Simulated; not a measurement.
## HfTiSe: competing structures

All numbers below come from an electronic-structure code, DFT PBE, scalar-relativistic, plane waves, PAW. Settings: cutoff 420 eV, Γ-centred meshes spaced at most about 0.3 Å⁻¹, and about 0.25 Å⁻¹ or finer for metals (2π included), Gaussian smearing. Spin is collinear in cells that carry moments; the others ran without spin or lost their moments.

The zero of energy is the elements' standard structures at the same level; no fitted shifts are applied.

Temperature and zero-point effects are left out. Larger cells and other orderings weren't all tried, so the list isn't exhaustive. Spin–orbit coupling, which can matter for Hf, is left out. The reference form of Se is held partly by dispersion forces, which this level lacks. Another magnetic order may lie lower.

Invented guesses were relaxed alike, and ends that match in structure, energy and magnetic state were merged. ΔE counts from the first row. Coordination counts Se atoms around Hf and Ti (those within 1.25 times the shortest such distance or 1.15 times the sum of covalent radii, 1.27 where that leaves under three; a plus sign parts nearer from farther groups). The ends were matched against large subsets of the Crystallography Open Database and the Materials Project, so a missing match doesn't prove that a structure is unreported.

```tsv
#	reached from	type and space group	atoms	Å³/atom	coordination	ΔE (meV/atom)	gap on mesh (eV)	moments	in databases
1	ErTiSi type (P4/nmm)	P4/nmm (No. 129)	6	18.4	Hf 4, Ti 1+4	0	0.00	none	no match
2	GdNiAs type (P-6m2)	P-6m2 (No. 187)	3	19.0	Hf 6, Ti 3	216	0.00	none	no match
3	HoAgSn type (P-6m2)	P-6m2 (No. 187)	3	19.9	Hf 3, Ti 6	386	0.00	parallel, 0.8 μB	no match
```

The lowest: Space group P4/nmm (No. 129), tetragonal, a = 3.920 Å, c = 7.186 Å. Around Hf lie 4 Hf at 2.77 Å, 4 Se at 2.86 Å and 4 Ti at 3.21 Å; around Ti lie 1 Se at 2.56 Å, 4 Se at 2.81 Å, 4 Hf at 3.21 Å and 4 Ti at 3.47 Å; Se has 1 Ti at 2.56 Å, 4 Ti at 2.81 Å and 4 Hf at 2.86 Å. Its energy over the elements is −0.45 eV/atom. Whether it is stable depends on the other phases of the system, which aren't compared here. An observed structure of this formula, if there is one, may be missing.

Space group P4/nmm:1 (No. 129). a = 3.920 Å, b = 3.920 Å, c = 7.186 Å, α = 90.00°, β = 90.00°, γ = 90.00°
| atom | site | symmetry | x | y | z |
| --- | --- | --- | --- | --- | --- |
| Hf | 2a | -4m2 | 0.0000 | 0.0000 | 0.0000 |
| Ti | 2c | 4mm | 0.0000 | 0.5000 | 0.3544 |
| Se | 2c | 4mm | 0.0000 | 0.5000 | 0.7106 |

The second: Space group P-6m2 (No. 187), hexagonal, a = 4.423 Å, c = 3.364 Å. Hf has 6 Se at 3.06 Å, 6 Ti at 3.06 Å and 2 Hf at 3.36 Å; Ti is surrounded by 3 Se at 2.55 Å, 6 Hf at 3.06 Å and 2 Ti at 3.36 Å; around Se lie 3 Ti at 2.55 Å, 6 Hf at 3.06 Å and 2 Se at 3.36 Å. Counting Se atoms around Hf and Ti, the first has Hf 4, Ti 1+4 and the second has Hf 6, Ti 3. Cells relaxed within their symmetry can be saddle points.

```cif
data_structure
_symmetry_space_group_name_H-M 'P 1'
_symmetry_Int_Tables_number 1
_cell_length_a 4.4234
_cell_length_b 4.4234
_cell_length_c 3.3645
_cell_angle_alpha 90.000
_cell_angle_beta 90.000
_cell_angle_gamma 120.000
_cell_volume 57.01
loop_
_atom_site_label
_atom_site_type_symbol
_atom_site_fract_x
_atom_site_fract_y
_atom_site_fract_z
_atom_site_occupancy
Hf1 Hf 0.00000 0.00000 0.50000 1
Ti1 Ti 0.33333 0.66667 0.00000 1
Se1 Se 0.66667 0.33333 0.00000 1
```

Some types were kept out of the candidates beforehand, so the set may lack a known form.
